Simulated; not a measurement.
KH:
```xyz
2
Lattice="0.0000 2.8485 2.8485 2.8485 0.0000 2.8485 2.8485 2.8485 0.0000" Properties=species:S:1:pos:R:3 pbc="T T T"
K      0.0000     0.0000     0.0000
H      2.8485     2.8485     2.8485
```

Relaxed with PBE. Special points in fractions of this cell's reciprocal vectors: Γ (0.000, 0.000, 0.000); X (0.500, 0.000, 0.500); U (0.625, 0.250, 0.625); K (0.375, 0.375, 0.750); L (0.500, 0.500, 0.500); W (0.500, 0.250, 0.750).

**Question.** List the band energies nearest the valence-band maximum at these points for plane-wave PAW PBE.

**Answer.** In eV from the valence-band maximum; about four levels below and three above (degenerate sets whole), none deeper than 8.9 eV; points with the same levels are listed once.

| k | below | above |
|---|---|---|
| Γ | -1.89 | 7.68 7.68 7.68 |
| X | -0.41 | 5.37 5.45 9.58 9.58 |
| U | -0.17 | 5.04 5.35 8.19 |
| L | 0.00 | 3.43 7.11 7.11 |
| W | -0.14 | 5.33 5.33 6.98 |

Space group Fm-3m (rock salt). The first step of the workflow began from a Materials Project structure, measured or hypothetical; the Crystallography Open Database files this formula in space group No. 225, but the cells were not matched. Whether it is the stable phase at ambient conditions was not checked. The PBE relaxation kept the symmetry of its start; its stability against distortions is not shown here.

Potentials: the later of the program's two PAW sets.
